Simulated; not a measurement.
TiC:
```
TiC
1.0
    4.21375     0.00000     0.00000
    0.00000     4.21375     0.00000
    0.00000     0.00000     4.21375
Ti C
3 3
Direct
  0.00000   0.50000   0.50000
  0.50000   0.00000   0.50000
  0.50000   0.50000   0.00000
  0.50000   0.00000   0.00000
  0.00000   0.50000   0.00000
  0.00000   0.00000   0.50000
```

Relaxed with PBEsol.

**Question.** Decompose the optical modes at the zone centre into irreducible representations, and say which are infrared and Raman allowed.

**Answer.** Point group m-3m: Γ_opt = 3T1u + 2T2u. Infrared: T1u. Raman: none.

**Question.** Assign frequencies (DFPT, the unnamed program at the PBEsol level (PAW)).

**Answer.** T2u 81, T1u 171, T1u 269, T2u 436, T1u 565 cm⁻¹.

Space group Pm-3m. The start of the workflow was typed in or built on a structure type; neither database checked (COD, Materials Project) lists it. It is not the phase usual at ambient conditions (space group No. 225). Symmetry was held in the PBEsol relaxation; whether a distortion lowers the energy is not shown. No spin polarisation was allowed. Its formation energy is positive at this level, so the cell may be metastable or incomplete. As this level gives no gap, phonon frequencies hold no LO–TO term and depend on the k-mesh and smearing (Fermi–Dirac, 0.1 eV here).

Potentials: the earlier of the program's two PAW sets. The files were generated under PBE; for other functionals the program regenerates the frozen cores, and for LDA and PBEsol the local potential too.
